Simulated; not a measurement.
MgInGaO$_{4}$ in space group R3m (No. 160; Pearson symbol hR7) under volume change, the unnamed program at the r²SCAN level (PAW), shape and atoms relaxed at each volume.

```csv
V (Å³/atom),E − E(relaxed) (meV/atom),P (GPa),gap on the k-mesh (eV)
10.569,58.4,19.44,3.33
10.917,24.5,11.90,3.14
11.266,5.8,5.48,2.95
11.614,0.0,0.00,2.77
11.963,5.2,-4.66,2.58
12.311,19.8,-8.63,2.40
12.660,42.3,-11.99,2.23
```

**Question.** What does a third-order Birch–Murnaghan fit give for V₀, B₀ and B′?

**Answer.** V₀ = 11.61 Å³/atom, B₀ = 168 GPa, B′ = 4.3.

**Question.** How does the gap respond to pressure near equilibrium?

**Answer.** dE_g/d ln V ≈ -6.1 eV, so dE_g/dP = −(dE_g/d ln V)/B₀ ≈ 36 meV/GPa (for the gap sampled on this mesh).

A made-up cell: these elements were put on the sites of a structure type; neither database checked (COD, Materials Project) lists it. Its standing as an ambient phase is unchecked. Symmetry was held in the r²SCAN relaxation; its stability against distortions is not shown here. Spin–orbit coupling is left out wherever it is not named.

Potentials: the earlier of the program's two PAW sets. The files were generated under PBE; for other functionals the program regenerates the frozen cores, and for LDA and PBEsol the local potential too.
